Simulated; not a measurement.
RbHO:
```yaml
crystal:
  lattice:
    - [4.14679, 0.00000, 0.00000]
    - [0.00000, 4.11889, 0.00000]
    - [-1.48405, 0.00000, 5.77033]
  atoms:
    - { symbol: Rb, position: [0.17431, 0.25000, 0.28988] }
    - { symbol: Rb, position: [0.82569, 0.75000, 0.71012] }
    - { symbol: H, position: [0.47485, 0.25000, 0.92194] }
    - { symbol: H, position: [0.52515, 0.75000, 0.07806] }
    - { symbol: O, position: [0.32552, 0.25000, 0.76724] }
    - { symbol: O, position: [0.67448, 0.75000, 0.23276] }
```

Relaxed with PBEsol. Special points in fractions of this cell's reciprocal vectors: Γ (0.000, 0.000, 0.000); Z (0.000, 0.500, 0.000); D (0.000, 0.500, 0.500); B (0.000, 0.000, 0.500); A (-0.500, 0.000, 0.500); E (-0.500, 0.500, 0.500); C2 (-0.500, 0.500, 0.000); Y2 (-0.500, 0.000, 0.000).

List the band energies nearest the valence-band maximum at these points for DFT-PBEsol with PAW potentials.

In eV from the valence-band maximum; about four levels below and three above (degenerate sets whole), none deeper than 8.9 eV; points with the same levels are listed once.

```
k                     below                above
--  -----------------------  -------------------
Γ   -0.35 -0.34 -0.14 -0.07       3.20 5.20 7.03
Z   -0.91 -0.91 -0.54 -0.54  5.81 5.81 6.67 6.67
D   -0.92 -0.92 -0.59 -0.59  6.15 6.15 7.33 7.33
B    -0.46 -0.32 -0.31 0.00       4.79 5.49 5.50
A   -1.14 -0.79 -0.77 -0.39       5.77 6.07 6.73
E   -0.45 -0.45 -0.29 -0.29  6.31 6.31 6.42 6.42
C2  -0.38 -0.38 -0.23 -0.23  5.33 5.33 6.99 6.99
Y2  -0.82 -0.80 -0.78 -0.36       5.61 6.26 6.71
```

Space group P2_1/m. The first step of the workflow began from a Materials Project structure, measured or hypothetical; the Crystallography Open Database copy checked does not list it. Whether it is the stable phase at ambient conditions was not checked. The PBEsol relaxation kept the symmetry of its start; whether a distortion lowers the energy is not shown. Scalar-relativistic: spin–orbit coupling is off unless named, which matters more the heavier the elements.

Potentials: the later of the program's two PAW sets.
